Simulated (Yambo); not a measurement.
Yambo run on Ge₃Te₂Se (space group P-3m1, No. 164). The wavefunctions are PBE (stringent potentials; Quantum ESPRESSO, PseudoDojo norm-conserving, 124 Ry, without SOC) ones on a 3×3×1 mesh (69 occupied bands); a = b = 4.098 Å, c = 10.057 Å, α = β = 90.00°, γ = 120.00°.

Yambo input:

```
rim_cut
gw0
dyson
el_el_corr
HF_and_locXC
ppa
em1d
RandQpts= 1000000
RandGvec= 1 Ry
EXXRLvcs= 124 Ry
VXCRLvcs= 496 Ry
Chimod= "HARTREE"
% BndsRnXp
 30 | 304 |
%
NGsBlkXp= 12 Ry
% LongDrXp
 1.0 | 1.0 | 1.0 |
%
PPAPntXp= 27.2114 eV
% GbndRnge
 1 | 304 |
%
GTermKind= "BG"
DysSolver= "n"
ExtendOut
% QPkrange
 1 | 1 | 69 | 70 |
%
```

k points by index: 1 = Γ.

Resulting energies as the program prints them:

```
#    K-point    Band    Eo [eV]    E [eV]    E-Eo [eV]    Vxc [eV]    Vnlxc [eV]    Sc|Eo [eV]    Sc|E [eV]    dSc/dw|Eo [eV]    Re(Z)    Im(Z)
#
    1    69    0.000000    -0.242369    -0.242369    -13.90469    -14.51688    0.300818    0.369819    -7.744749    0.778440    -0.001647
    1    70    1.483788    1.474504    -0.009284    -11.99206    -8.504258    -3.499656    -3.497087    -7.625941    0.781095    -0.001662
```
(The two width columns are left out.) Convergence of these settings isn't established.

Geometry relaxed with PBEsol.

The structure is a Materials Project entry; no match was found in the copy of COD used, and its stability was not checked.
